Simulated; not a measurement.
**LuTe2 (CdCl2-type structure)**

Method: PBE, scalar-relativistic; no spin polarisation; PAW, 420 eV, 10×10×10 k-mesh, Gaussian smearing of 0.05 eV. The datasets are the program's generated set soft_2.

```cif
data_structure
_symmetry_space_group_name_H-M 'P 1'
_symmetry_Int_Tables_number 1
_cell_length_a 7.3943
_cell_length_b 7.3943
_cell_length_c 7.3943
_cell_angle_alpha 32.810
_cell_angle_beta 32.810
_cell_angle_gamma 32.810
_cell_volume 105.60
loop_
_atom_site_label
_atom_site_type_symbol
_atom_site_fract_x
_atom_site_fract_y
_atom_site_fract_z
_atom_site_occupancy
Lu1 Lu 0.00000 0.00000 0.00000 1
Te1 Te 0.24796 0.24796 0.24796 1
Te2 Te 0.75204 0.75204 0.75204 1
```

The cell came from substitution into a structure type; no database entry of this phase was matched, which doesn't show that none exists.

The geometry was relaxed with PBE and stays fixed; the gap of the first row includes a band path, the others are on their meshes. A negative pressure means that the level wants a smaller cell.

| level | k-mesh | gap (eV) | P (GPa) | f electrons (Löwdin) | rough cost (core-min) |
| --- | --- | --- | --- | --- | --- |
| PBE | 10×10×10 | metal | 0.0 | 13.99 | – |
| LDA | 10×10×10 | metal | -3.7 | 13.99 | 0.4 |
| PBE with spin–orbit coupling | 10×10×10 | metal | 0.0 | 13.99 | 5 |

(1) And under r²SCAN (10×10×10, 500 eV): gap, pressure?

(2) What do the gap and the pressure become under PBEsol (10×10×10)?

Answers:

(1) Gap zero (metallic), pressure -0.5 GPa; cost of the order of 80 core-seconds.

(2) Gap zero (metallic), pressure -2.3 GPa; cost roughly 26 core-seconds.

**Reading the ladder.**

The pressures rise from LDA over PBEsol to PBE. The gradient terms favour an uneven density and so weaken the binding; PBEsol's are smaller than PBE's, and LDA has none.

The cell is a metal with an odd number of electrons, and spin polarisation wasn't tried. The structure is built of weakly bound layers, and this functional has no dispersion term, so their spacing and all that hangs on it (volume, the soft elastic constants, low modes, dielectric constants) are poorly given.

Pressures are a third of the stress tensor's trace; costs are rough, on shared cores (Arm Neoverse V2).
